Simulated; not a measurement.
Data:

Co2Li3Nb3O12:
```yaml
crystal:
  lattice:
    - [5.04335, 0.00000, 0.00000]
    - [2.45112, 2.02400, -8.44502]
    - [2.50296, 4.87315, 0.00000]
  atoms:
    - { symbol: Co, position: [0.80384, 0.40271, 0.97162] }
    - { symbol: Co, position: [0.49101, 0.50078, 0.50450] }
    - { symbol: Li, position: [0.33415, 0.87944, 0.45295] }
    - { symbol: Li, position: [0.56663, 0.15272, 0.70423] }
    - { symbol: Li, position: [0.06344, 0.63491, 0.20012] }
    - { symbol: Nb, position: [0.24413, 0.24263, 0.25925] }
    - { symbol: Nb, position: [0.73455, 0.75051, 0.73903] }
    - { symbol: Nb, position: [0.99923, 0.98900, 0.00008] }
    - { symbol: O, position: [0.48101, 0.30388, 0.38213] }
    - { symbol: O, position: [0.99072, 0.80685, 0.87568] }
    - { symbol: O, position: [0.95431, 0.42867, 0.24215] }
    - { symbol: O, position: [0.46511, 0.93958, 0.75531] }
    - { symbol: O, position: [0.57767, 0.05217, 0.13922] }
    - { symbol: O, position: [0.08749, 0.53807, 0.66373] }
    - { symbol: O, position: [0.01523, 0.11243, 0.58444] }
    - { symbol: O, position: [0.52765, 0.61267, 0.07959] }
    - { symbol: O, position: [0.56775, 0.36375, 0.84032] }
    - { symbol: O, position: [0.04402, 0.86124, 0.32626] }
    - { symbol: O, position: [0.09770, 0.18980, 0.99380] }
    - { symbol: O, position: [0.62237, 0.68217, 0.50558] }
```
The run is spin-polarised.

This is the r²SCAN-relaxed structure.

**Question.** All from plane-wave PAW r²SCAN, unless another level is named. Estimate the magnetic order.

**Answer.** antiferromagnetic.

Space group P1. The start of the workflow was typed in or built on a structure type; neither database checked (COD, Materials Project) lists it. Whether it is the stable phase at ambient conditions was not checked. The cell was relaxed with r²SCAN under the symmetry of its start, as lowered by the spin order; its stability against distortions is not shown here. The final state is antiferromagnetic, chosen from 3 collinear starts compared on coarse meshes (ties went to the first, and starts can fall back to one state), not a proven ground state. Other orbital occupations within this spin state were not tried. No Hubbard U is applied.

Potentials: the later of the program's two PAW sets.
